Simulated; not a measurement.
Ge2Sb2Te5:
Space group R-3m, hexagonal axes (No. 166); a = b = 4.2404 Å, c = 52.5765 Å, α = β = 90.00°, γ = 120.00°

| atom | site | symmetry | x | y | z |
|---|---|---|---|---|---|
| Te | 3a | -3m | 0.0000 | 0.0000 | 0.0000 |
| Ge | 6c | 3m | 0.0000 | 0.0000 | 0.3007 |
| Te | 6c | 3m | 0.0000 | 0.0000 | 0.3978 |
| Sb | 6c | 3m | 0.0000 | 0.0000 | 0.1030 |
| Te | 6c | 3m | 0.0000 | 0.0000 | 0.1979 |
(The calculation used a cell of 9 atoms; values per cell refer to that cell.)

Relaxed at zero pressure with plane-wave PAW r²SCAN+D4.

Task: The volume is raised by 3 % and shape and atoms relax at that volume. What pressure results, and how do the axes share the change?

Result: -0.8 GPa; a 0.6 %, b 0.6 %, c 1.8 %; the energy rises by 2 meV/atom.

Task: The gap sampled on the k-mesh is 0.47 eV before. And after?

Result: 0.65 eV.

Task: Give the new structure.

Result: 
Space group R-3m, hexagonal axes (No. 166); a = b = 4.265 Å, c = 53.526 Å, α = β = 90.00°, γ = 120.00°

```csv
atom,site,symmetry,x,y,z
Te,3a,-3m,0.0000,0.0000,0.0000
Ge,6c,3m,0.0000,0.0000,0.3011
Te,6c,3m,0.0000,0.0000,0.3970
Sb,6c,3m,0.0000,0.0000,0.1016
Te,6c,3m,0.0000,0.0000,0.2000
```

The phase is kept; no other phase was compared at this pressure.

The start of the workflow was typed in or built on a structure type; neither database checked (COD, Materials Project) lists it. It is not the phase usual at ambient conditions (space group No. 164). The cell was relaxed with r²SCAN+D4 under the symmetry of its start; its stability against distortions is not shown here. Scalar-relativistic: spin–orbit coupling is off unless named, which matters more the heavier the elements.

Potentials: the later of the program's two PAW sets.
